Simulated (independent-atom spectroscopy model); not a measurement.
# X-ray reflectivity of GaP / BN / SiC

Model calculation of the specular X-ray reflectivity by Parratt recursion with Névot-Croce roughness and Henke factors; no beam divergence or background; θ is the grazing angle of incidence, not 2θ. Photon energy 6930.3 eV; layers from the top.

```tsv
layer	density (g/cm³)	thickness (nm)	roughness of its top (nm)
GaP	4.03	1.95	0.65
BN	1.89	1.66	0.38
SiC	3.21	substrate	0.55
```

```
θ (°)  log₁₀ R
  0.1    -0.01
 0.15    -0.01
  0.2    -0.02
 0.25    -0.03
  0.3    -0.13
 0.35    -1.11
  0.4    -1.63
 0.45    -2.03
  0.5    -2.36
 0.55    -2.61
  0.6    -2.77
 0.65    -2.86
  0.7    -2.90
 0.75    -2.92
  0.8    -2.94
 0.85    -2.96
  0.9    -2.99
 0.95    -3.02
    1    -3.06
 1.05    -3.10
  1.1    -3.15
 1.15    -3.21
  1.2    -3.27
 1.25    -3.34
  1.3    -3.41
 1.35    -3.49
  1.4    -3.58
 1.45    -3.67
  1.5    -3.76
 1.55    -3.86
  1.6    -3.97
 1.65    -4.08
  1.7    -4.20
 1.75    -4.32
  1.8    -4.45
 1.85    -4.59
  1.9    -4.73
 1.95    -4.89
    2    -5.05
 2.05    -5.22
  2.1    -5.39
 2.15    -5.58
  2.2    -5.77
 2.25    -5.97
  2.3    -6.17
 2.35    -6.36
  2.4    -6.54
 2.45    -6.68
  2.5    -6.79
 2.55    -6.85
```

The reflectivity stays below one half from 0.35° on. Away from its ends the grid shows no minima deeper than 0.02 in log₁₀ R, and log₁₀ R is -6.9 at 2.55°.
